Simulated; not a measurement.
TiO₂ in space group Pbcn (No. 60; Ti on 4c, O on 8d) at seven volumes, r²SCAN (plane waves, PAW), shape and atoms relaxed at each. One row is withheld.

```csv
V (Å³/atom),P (GPa),gap on the k-mesh (eV)
9.300,25.86,3.34
9.607,16.03,3.27
9.914,7.43,3.15
10.220,0.01,3.05
10.527,?,?
10.834,-11.40,2.88
11.140,-15.28,2.86
```

Problem. Fit the shown pressures and predict the withheld one.

Solution. P = (3/2)B₀(x^(7/2) − x^(5/2))[1 + (3/4)(B′ − 4)(x − 1)] with x = (V₀/V)^(2/3). Least squares on the six rows gives V₀ = 10.226 Å³/atom, B₀ = 220 GPa, B′ = 4.59. At V = 10.527, x = 0.9808 and P = -5.97 GPa. The run itself gave -6.28 GPa.

Problem. Do the same for the gap.

Solution. A parabola in y = ln(V/V₀) gives E_g = 3.05 + (-2.8)y + (4)y² eV; at y = 0.0290 that is 2.98 eV. The run gave 2.96 eV.

This is a known high-pressure phase of the composition, computed here at zero temperature and at the pressures in the table. The cell was relaxed with r²SCAN under the symmetry of its start; its stability against distortions is not shown here. No spin polarisation was allowed.

Potentials: the later of the program's two PAW sets.
